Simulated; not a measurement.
In the unnamed program at the HSE06 level (PAW), ZnO in the hexagonal phase (P6_3mc; Pearson symbol hP12) relaxes to a = 3.237 Å, c = 15.784 Å. Zn on 2a has 4 nearest neighbours from 1.98 Å (tetrahedral); Zn on 2b has 4 nearest neighbours from 1.98 Å (tetrahedral); Zn on 2b has 4 nearest neighbours from 1.98 Å (tetrahedral); O on 2a has 4 nearest neighbours from 1.98 Å (tetrahedral).

The Kohn–Sham gap is 2.42 eV (direct). The valence maximum lies at Γ and the conduction minimum at Γ.

The bulk modulus is 1450 kbar. Bader charges are Zn +1.29, O -1.29 e.

A made-up cell: these elements were put on the sites of a structure type. Its sites differ from those of the usual phase in this space group: another stacking or structure type. The HSE06 relaxation kept the symmetry of its start; whether a distortion lowers the energy is not shown. The hybrid was solved on a coarse mesh, the path and, where they were found, the r²SCAN edge points; its band edges are the extreme levels among these.

Potentials: the later of the program's two PAW sets.
